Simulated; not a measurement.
Clusters are cut from relaxed bulk GaSb (P6_3mc, not its usual structure, 28.49 Å³/atom, gap on the mesh 0.00 eV) and relaxed in a periodic box with vacuum; the excess energy counts from that bulk. Caps count from half an H2 molecule.

The calculation used DFT PBEsol, scalar-relativistic, plane waves, PAW.

Cutoff 420 eV, Gaussian smearing of 0.05 eV, energies at zero smearing, symmetry of each start kept, no spin polarisation.

| start | atoms | k mesh | excess energy (eV per host atom) | gap on the mesh (eV) | highest filled level or Fermi level under vacuum (eV) |
| --- | --- | --- | --- | --- | --- |
| GaSbH6, sphere cut | 8 | 1×1×1 | 1.165 | 5.32 | 6.85 |
| Ga3Sb3H14, cube cut | 20 | 1×1×1 | 0.997 | 3.00 | 5.82 |

Spin-orbit coupling is left out, which matters for the bands of heavy elements.

Each run keeps its start's symmetry and one magnetic start, so lower states can exist.

Cost: 2 runs of about 12 core-minutes in all, on Intel Xeon Platinum 8259CL (Skylake/Cascade Lake) (shared hosts).